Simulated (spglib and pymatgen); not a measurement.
Space group I2₁3 (No. 199); a = b = c = 8.191 Å, α = β = γ = 90.00°

```tsv
atom	site	symmetry	x	y	z
Hg	12b	2..	0.0000	0.2500	0.3290
S	8a	.3.	0.2890	0.2890	0.2890
F	8a	.3.	0.0319	0.0319	0.0319
```

Which tensor components does the point group allow?


| Property | Result |
|---|---|
| Point group | 23 |
| Centre of inversion | no |
| Chiral (Sohncke) group | yes |
| Spontaneous polarisation | forbidden |
| Dielectric tensor | 1 independent; non-zero ε11, ε22, ε33 |
| Piezoelectric tensor | 1 independent; non-zero d14, d25, d36 |
| Elastic tensor | 3 independent; non-zero C11, C12, C13, C22, C23, C33, C44, C55, C66 |

(Cartesian frame: a along x, b in the xy plane; Voigt indices.)

Structure: Materials Project mp-7580, relaxed with DFT. (spglib and pymatgen; tolerance 0.01 Å.)
